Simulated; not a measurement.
Question: Free-standing sheets of FSi2, diamond (111) sheet of 2 bilayers layer and Pb2TiO4, perovskite (001) sheet A2BX4 layer are relaxed with plane-wave PAW r²SCAN+D4, and their levels computed with HSE06. Aligned at the vacuum level, what band offsets and what type of junction result?

Answer: FSi2: VBM -7.00, CBM -5.25 eV; Pb2TiO4: VBM -4.72, CBM -2.19 eV. Valence offset 2.28 eV (Pb2TiO4 higher), conduction offset 3.06 eV (FSi2 lower): type III (broken gap).

Natural alignment of Kohn–Sham levels: no interface dipole, strain or quasiparticle shift.

All cells were relaxed under the symmetry of their starts (and spin orders); stability against distortions was not tested throughout. Rows with no word on spin ran without spin polarisation. Scalar-relativistic: spin–orbit coupling is off unless named, which matters more the heavier the elements. Constructed layers (a layer type filled with these elements): FSi2, diamond (111) sheet of 2 bilayers layer; Pb2TiO4, perovskite (001) sheet A2BX4 layer.

Potentials: the later of the program's two PAW sets.
